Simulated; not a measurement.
The start is a randomly generated symmetric cell of CoCl2 (space group No. 191). Cell shape, volume and atoms are optimised at zero target pressure with PBEsol (plane waves to 420 eV, PAW, scalar-relativistic). The first steps use a coarse 4×4×12 k-mesh.

The start:
```
CELL_PARAMETERS angstrom
      6.49975     0.00000     0.00000
     -3.24987     5.62895     0.00000
      0.00000     0.00000     1.96263
ATOMIC_POSITIONS crystal
  Cl 0.33333 0.66667 0.00000
  Cl 0.66667 0.33333 0.00000
  Co 0.00000 0.00000 0.00000
```
Spin-polarised start, with parallel moments on Co.

Problem. How large is the pressure on the unrelaxed cell, and of which sign?

Solution. +20 GPa (positive: the cell is compressed).

Problem. By how much does the energy per atom fall from start to end?

Solution. 1.20 to 1.21 eV/atom (the two k-meshes of the run give this range).

Problem. How does the volume change?

Solution. -19.3 %, from 23.94 to 19.30 Å³/atom.

Problem. How do the shortest distances between atoms change?

Solution. The closest pairs of elements (up to four, under 3.6 Å), start → end: Cl–Cl 1.96 → 2.59 Å; Co–Co 1.96 → 3.33 Å; Cl–Co 3.75 → 2.59 Å.

Problem. What magnetic moments remain?

Solution. Net 0.78 μB/atom, ferromagnetic.

Problem. Write out the relaxed structure.

Solution. 
Space group P6/mmm (No. 191); a = b = 4.4821 Å, c = 3.3287 Å, α = β = 90.00°, γ = 120.00°

```tsv
atom	site	symmetry	x	y	z
Cl	2c	-6m2	0.3333	0.6667	0.0000
Co	1a	6/mmm	0.0000	0.0000	0.0000
```

The space group stays P6/mmm (No. 191) (the run could not lower it), with 3 atoms in the primitive magnetic cell. Final values are on a 12×12×14 k-mesh of the relaxed cell. Spin state reached: ferromagnetic (net 0.78 μB/atom), from parallel starting moments; other spin orders were not run from this start. No Hubbard U is applied. A magnetic insulating state can be missed without it.

The run could not lower the symmetry of its start; a shaken copy of this end point relaxes with PBEsol to C2/m (No. 12), 1.04 eV/atom lower.

The relaxed structure here is a generated cell of CoCl2: the first start was made by a random draw of sites in a space group, and the end was not matched to a known phase here, so it may be hypothetical.
